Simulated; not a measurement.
According to PBEsol (plane waves, PAW), Pt in the diamond structure (Fd-3m) relaxes to a = 5.687 Å. Pt has 4 nearest neighbours from 2.46 Å (tetrahedral).

Electronic character: metallic (no gap). Gap from PBEsol with spin–orbit coupling: none (metallic).

An equation-of-state fit gives a bulk modulus of 136 GPa. The relaxed-ion elastic constants in GPa are C11 = 106, C12 = 152, C44 = 0.4. The highest mode at Γ lies at 5.52 THz.

The start of the workflow was typed in or built on a structure type; neither database checked (COD, Materials Project) lists it. It is not the phase usual at ambient conditions (space group No. 225). The cell was relaxed with PBEsol under the symmetry of its start. At this level the phase is mechanically unstable. The run is not spin-polarised. As this level gives no gap, shear constants depend on the k-mesh and smearing (Fermi–Dirac, 0.1 eV here). As this level gives no gap, phonon frequencies hold no LO–TO term and depend on the k-mesh and smearing (Fermi–Dirac, 0.1 eV here). On the denser mesh and wider smearing of the elastic run this cell carries a stress of 0.4 GPa. Scalar-relativistic: spin–orbit coupling is off unless named, which matters more the heavier the elements.

Potentials: the earlier of the program's two PAW sets. The files were generated under PBE; for other functionals the program regenerates the frozen cores, and for LDA and PBEsol the local potential too.
